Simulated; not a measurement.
YNi$_{2}$:
```xyz
6
Lattice="0.0000 3.5609 3.5609 3.5609 0.0000 3.5609 3.5609 3.5609 0.0000" Properties=species:S:1:pos:R:3 pbc="T T T"
Ni     0.8902     0.8902     0.8902
Ni     0.8902     2.6706     2.6706
Ni     2.6706     2.6706     0.8902
Ni     2.6706     0.8902     2.6706
Y      3.5609     3.5609     3.5609
Y      5.3413     5.3413     5.3413
```

Relaxed with r²SCAN. Special points in fractions of this cell's reciprocal vectors: Γ (0.000, 0.000, 0.000); X (0.500, 0.000, 0.500); U (0.625, 0.250, 0.625); K (0.375, 0.375, 0.750); L (0.500, 0.500, 0.500); W (0.500, 0.250, 0.750).

Problem. List the band energies nearest the Fermi level at these points for r²SCAN with spin–orbit coupling (plane waves, PAW).

Solution. In eV from the Fermi level; about four levels below and three above (degenerate sets whole), none deeper than 8.9 eV; points with the same levels are listed once.

```json
[
 {"k": "Γ", "below": "-0.03 -0.03 -0.03 -0.03", "above": "0.61 0.61 1.78 1.78"},
 {"k": "X", "below": "-0.02 -0.02 -0.02 -0.02", "above": "1.35 1.35 1.35 1.35"},
 {"k": "U", "below": "-0.72 -0.72 -0.28 -0.28", "above": "0.39 0.39 1.06 1.06"},
 {"k": "L", "below": "-0.86 -0.86 -0.05 -0.05", "above": "0.65 0.65 0.70 0.70"},
 {"k": "W", "below": "-0.10 -0.10 -0.09 -0.09", "above": "1.46 1.46 1.50 1.50"}
]
```

Space group Fd-3m (cubic Laves (MgCu2 type)). The workflow started from an entry of the Crystallography Open Database (COD). Whether it is the stable phase at ambient conditions was not checked. The cell was relaxed with r²SCAN under the symmetry of its start; its stability against distortions is not shown here. The workflow began spin-polarised and lost its moments.

Potentials: the later of the program's two PAW sets.
